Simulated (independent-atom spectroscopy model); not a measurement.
# PrAg: neutron scattering length density

Material: PrAg, density 7.649 g/cm³ (from a cell in the Crystallography Open Database). Computed from tabulated neutron scattering lengths and cross sections; absorption goes as the wavelength, and magnetic scattering is left out.

Wavelength 1.798 Å.

- Scattering length density: 1.94 × 10⁻⁶ Å⁻²
- Critical q: 0.00989 Å⁻¹
- Absorption coefficient: 1.38 cm⁻¹
- Incoherent coefficient: 0.0110 cm⁻¹
- N × coherent cross section (no crystal structure): 0.130 cm⁻¹
- 1/e length, absorption and incoherent: 7.16 mm
- X-ray scattering length density at Cu Kα (rₑNΣf₁, Henke): 54.1 × 10⁻⁶ Å⁻²
